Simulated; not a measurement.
Pr:
```
CELL_PARAMETERS angstrom
      3.01868     1.49065     0.00000
     -3.01868     1.49065     0.00000
     -1.99521     0.00000     4.79275
ATOMIC_POSITIONS crystal
  Pr 0.68301 0.31699 0.74807
  Pr 0.31699 0.68301 0.25193
```
The run started spin-polarised and ended ferromagnetic, with 3.46 μB per cell.

Relaxed with PBEsol. Special points in fractions of this cell's reciprocal vectors: Γ (0.000, 0.000, 0.000); C (0.322, 0.322, 0.000); C2 (-0.322, 0.678, 0.000); Y2 (-0.500, 0.500, 0.000); M2 (-0.500, 0.500, 0.500); D (-0.290, 0.710, 0.500); D2 (0.290, 0.290, 0.500); A (0.000, 0.000, 0.500); L2 (0.000, 0.500, 0.500); V2 (0.000, 0.500, 0.000).

Problem. List the band energies nearest the Fermi level at these points for PBEsol (plane waves, PAW).

Solution. In eV from the Fermi level; about four levels below and three above (degenerate sets whole), none deeper than 8.9 eV; points with the same levels are listed once.

```
k                       below                above
----  -----------------------  -------------------
Γ ↑   -0.63 -0.39 -0.32 -0.16       0.06 0.09 0.25
C ↑    -0.38 -0.23 -0.22 0.00       0.08 0.22 0.48
Y2 ↑  -2.05 -1.10 -0.63 -0.02       0.06 0.20 0.27
M2 ↑  -1.76 -1.68 -0.45 -0.07       0.17 0.21 0.27
D ↑   -0.59 -0.44 -0.23 -0.05       0.03 0.17 0.35
A ↑   -0.72 -0.53 -0.45 -0.30       0.11 0.13 0.38
L2 ↑  -0.41 -0.31 -0.08 -0.04       0.11 0.31 0.52
V2 ↑  -0.41 -0.30 -0.19 -0.07       0.04 0.19 0.52
Γ ↓         -2.26 -1.92 -0.14       0.04 0.42 0.50
C ↓         -2.07 -0.87 -0.01       0.60 0.77 0.90
Y2 ↓        -2.51 -1.66 -0.64  0.08 1.05 1.16 1.16
M2 ↓        -2.00 -1.37 -1.23       0.51 1.02 1.03
D ↓   -1.75 -1.45 -0.15 -0.09       0.45 0.84 1.04
A ↓         -2.07 -1.81 -0.05       0.32 0.35 0.61
L2 ↓        -2.81 -1.99 -1.46       0.23 0.38 0.64
V2 ↓        -2.29 -2.18 -0.72       0.52 0.68 0.82
```

Space group C2/m. The first step of the workflow began from a Materials Project structure, measured or hypothetical; the Crystallography Open Database copy checked does not list it. It is not the phase usual at ambient conditions (space group No. 194). The cell was relaxed with PBEsol under the symmetry of its start; its stability against distortions is not shown here. Magnetic state: ferromagnetic, chosen from 2 collinear starts compared on coarse meshes (ties went to the first, and starts can fall back to one state), not a proven ground state. Caveat: open 4f shells can settle in a state that is not the lowest. The program gave a warning on the electronic state, which may not be the lowest. No Hubbard U is applied, so PBEsol treats the 4f electrons as itinerant: their bands crowd the Fermi level and the relaxed cell is far denser than praseodymium at ambient pressure, where the 4f electrons are localised and lie well below the Fermi level. Scalar-relativistic: spin–orbit coupling is off unless named, which matters more the heavier the elements.

Potentials: the later of the program's two PAW sets.
